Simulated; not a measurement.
GaAs:
```
CELL_PARAMETERS angstrom
      3.99431     0.00000     0.00000
     -1.99715     3.45917     0.00000
      0.00000     0.00000    13.10420
ATOMIC_POSITIONS crystal
  Ga 0.66667 0.33333 0.99987
  As 0.66667 0.33333 0.18776
  Ga 0.00000 0.00000 0.25038
  As 0.00000 0.00000 0.43699
  Ga 0.33333 0.66667 0.49987
  As 0.33333 0.66667 0.68776
  Ga 0.00000 0.00000 0.75038
  As 0.00000 0.00000 0.93699
```

Relaxed with PBEsol. Special points in fractions of this cell's reciprocal vectors: Γ (0.000, 0.000, 0.000); M (0.500, 0.000, 0.000); K (0.333, 0.333, 0.000); A (0.000, 0.000, 0.500); L (0.500, 0.000, 0.500); H (0.333, 0.333, 0.500).

Problem. List the band energies nearest the valence-band maximum at these points for plane-wave PAW PBEsol with spin–orbit coupling.

Solution. In eV from the valence-band maximum; about four levels below and three above (degenerate sets whole), none deeper than 8.9 eV; points with the same levels are listed once.

```csv
k,below,above
Γ,-0.06 -0.06 0.00 0.00,0.32 0.32 0.67 0.67
M,-1.67 -1.67 -1.28 -1.28,0.86 0.86 0.98 0.98
K,-2.44 -2.42 -1.82 -1.82,1.98 1.98 2.75 2.75 2.75
A,-0.24 -0.24 -0.24 -0.24,0.82 0.82 0.82 0.82
L,-1.60 -1.60 -1.60 -1.60,1.28 1.28 1.28 1.28
H,-2.25 -2.25 -2.22 -2.22,1.97 1.97 1.99 1.99
```

Space group P6_3mc. The start of the workflow was typed in or built on a structure type; the Crystallography Open Database copy checked does not list it. It is not the phase usual at ambient conditions (space group No. 216). Symmetry was held in the PBEsol relaxation; of distortions, only those at the zone centre were tested.

Potentials: the later of the program's two PAW sets.
